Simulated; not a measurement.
## Is this Ti₂Te₃Pt stable against decomposition?

Theory: DFT PBE, scalar-relativistic, plane waves, PAW. All cells share a 420 eV cutoff and Γ-centred k meshes spaced at most about 0.3 Å⁻¹ (about 0.25 or finer for metals, 2π included). Spin is collinear in cells that carry moments; the others ran without spin or lost their moments.

Formation energies are uncorrected and refer to the elements' standard structures at the same level.

All energies are static (0 K, no zero-point motion). Weakly bound directions are ill-defined at this level, which has no dispersion term (TiTe2 P-3m1). These runs have no spin–orbit coupling, which can matter for Pt and Te. The reference form of Te is held partly by dispersion forces, which this level lacks. Another magnetic order may lie lower.

The competitors are the elements and 16 reference phases of this chemical system (from databases or known types, among them Te2Pt, Te3Pt2, Te4Pt3, TePt, Ti2Te3, Ti3Pt, Ti3Pt5, Ti3Te), relaxed at the same level; other known phases may be missing.

The candidate was reached from: ErB2Rh3 type (P6/mmm).

```
Ti Te Pt
1.0
     7.36834    0.00000    0.00000
    -3.68417    6.38117    0.00000
     0.00000    0.00000    3.48325
Ti Te Pt
2 3 1
Direct
  0.33333 0.66667 0.00000
  0.66667 0.33333 0.00000
  0.50000 0.00000 0.50000
  0.50000 0.50000 0.50000
  0.00000 0.50000 0.50000
  0.00000 0.00000 0.00000
```

Q: Is it stable, and against what?

A: Not stable. Its formation energy is 0.336 eV/atom. The lowest competing mixture at this composition is this:

```tsv
phase	space group	source	share of atoms	ΔE_f (eV/atom)
TiPt3	P-3m1 (No. 164)	COD	0.0833	-0.859
Ti3Pt5	Ibam (No. 72)	COD	0.1667	-0.946
TiTe2	P-3m1 (No. 164)	Materials Project	0.7500	-0.702
```

The mixture lies at -0.756 eV/atom, and the candidate lies 1.09 eV/atom above it. The candidate matches no cell in the subsets of the Crystallography Open Database and the Materials Project at hand. A phase this far over the hull is unlikely to be made. It carries parallel moments up to 0.7 μB, small opposite ones on other atoms.
